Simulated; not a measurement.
Data:

Pb (fcc, Cu type)

```
Pb
1.0
    0.00000     2.51722     2.51722
    2.51722     0.00000     2.51722
    2.51722     2.51722     0.00000
Pb
1
Cartesian
  0.00000   0.00000   0.00000
```

Trigonal deformation path: ratio = (stretch along [111]) / (stretch normal to [111]), with the cubic cell at 1. The volume and the fractional atomic positions are held.

Calculation: PBE (plane waves to 420 eV, PAW, scalar-relativistic). Energies are extrapolated to zero smearing. Meshes differ from point to point; differences under 0.01 eV/atom mean nothing. k meshes: 15×15×15, 16×16×16, 17×17×17. Pb was relaxed with its symmetry unable to fall. Spin-orbit coupling is left out, though Pb is heavy. The relaxed volume of Pb is well above the measured one; the method has no dispersion term. ΔE is measured from the cubic cell at ratio 1.

The scan covers ratio from 0.220 to 1.180 in 18 points.

Problem. Which structure does the crystal take at the ratio 1/4?

Solution. Bcc (W type), Im-3m (No. 229).

Problem. Which structure does the crystal take at the ratio 1/2?

Solution. Simple cubic, Pm-3m (No. 221).

Problem. Is the higher-symmetry structure at ratio 1/4 a minimum or a maximum along the path?

Solution. A minimum. Symmetry makes the energy stationary there.

Problem. How far does the structure at ratio 1/4 lie above (+) or below (−) the one at ratio 1?

Solution. 0.04 eV/atom.

(Under strain, the slope of the energy per volume gives the stress and its curvature an elastic modulus.)
